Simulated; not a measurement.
# CoNiN$_{2}$, first-principles data

CoNiN$_{2}$:
Space group R-3m, hexagonal axes (No. 166); a = b = 2.6883 Å, c = 17.1260 Å, α = β = 90.00°, γ = 120.00°

```json
[
 {"atom": "Co", "site": "3b", "symmetry": "-3m", "x": "0.0000", "y": "0.0000", "z": "0.5000"},
 {"atom": "Ni", "site": "3a", "symmetry": "-3m", "x": "0.0000", "y": "0.0000", "z": "0.0000"},
 {"atom": "N", "site": "6c", "symmetry": "3m", "x": "0.0000", "y": "0.0000", "z": "0.1037"}
]
```
(The calculation used a cell of 4 atoms; values per cell refer to that cell.)

Space group R-3m (No. 166); conventional cell a = b = 2.688 Å, c = 17.126 Å, α = β = 90.00°, γ = 120.00°.

Method: DFT-PBEsol with PAW potentials. Structure relaxed to zero pressure with the same functional. Other levels are named where they apply.

Cell and energy:

- Volume per atom = 8.93 Å³
- Density = 6.77 g/cm³
- Formation energy from the elements (no fitted shifts) = 0.34 eV/atom

Electronic structure:

Electronic character: metallic (no gap)
Density of states at the Fermi level: 1.2 states/eV per atom (mean over ±0.08 eV)

Magnetism:

Magnetic order: non-magnetic (starting moments vanished)

Mechanics:

- Bulk modulus (Birch–Murnaghan fit): 2280 kbar
- Pressure derivative B′: 4.1

The start of the workflow was typed in or built on a structure type; neither database checked (COD, Materials Project) lists it. Its standing as an ambient phase is unchecked. The PBEsol relaxation kept the symmetry of its start; its stability against distortions is not shown here. The workflow began spin-polarised and lost its moments. Its formation energy is positive at this level, so the cell may be metastable or incomplete. The references are the lowest solids computed at this level, not always the standard phases (solids in place of the gases).

Potentials: the earlier of the program's two PAW sets. The files were generated under PBE; for other functionals the program regenerates the frozen cores, and for LDA and PBEsol the local potential too.
